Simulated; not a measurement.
KNbO$_{3}$:
```
KNbO3
1.0
    4.02649     0.00000     0.00000
    0.00000     4.02649     0.00000
    0.00000     0.00000     4.02649
K Nb O
1 1 3
Cartesian
  0.00000   0.00000   0.00000
  2.01324   2.01324   2.01324
  0.00000   2.01324   2.01324
  2.01324   0.00000   2.01324
  2.01324   2.01324   0.00000
```

Cartesian axes are those of the cell as given.

Q: Give the high-frequency dielectric tensor and the Born effective charge tensors of the independent atoms from DFPT, plane-wave PAW PBE.

A: 
ε∞:
```
6.46  0.00  0.00
0.00  6.46  0.00
0.00  0.00  6.46
```
Z* of atom 1 (K), rows: field, columns: displacement, in e:
```
1.14  0.00  0.00
0.00  1.14  0.00
0.00  0.00  1.14
```
Z* of atom 2 (Nb), rows: field, columns: displacement, in e:
```
9.67  0.00  0.00
0.00  9.67  0.00
0.00  0.00  9.67
```
Z* of atom 3 (O), rows: field, columns: displacement, in e:
```
-7.36   0.00   0.00
 0.00  -1.72   0.00
 0.00   0.00  -1.72
```

Static charges for comparison (Bader): K1 +0.82, Nb2 +2.75, O3 -1.19 e. Born charges measure polarisation by displacement and can exceed these by far.

Space group Pm-3m (cubic perovskite). This is a known high-temperature phase of the composition, computed here at zero pressure and temperature. The PBE relaxation kept the symmetry of its start. At this level the phase is dynamically unstable (imaginary phonons). The run is not spin-polarised. Scalar-relativistic: spin–orbit coupling is off unless named, which matters more the heavier the elements.

Potentials: the later of the program's two PAW sets.
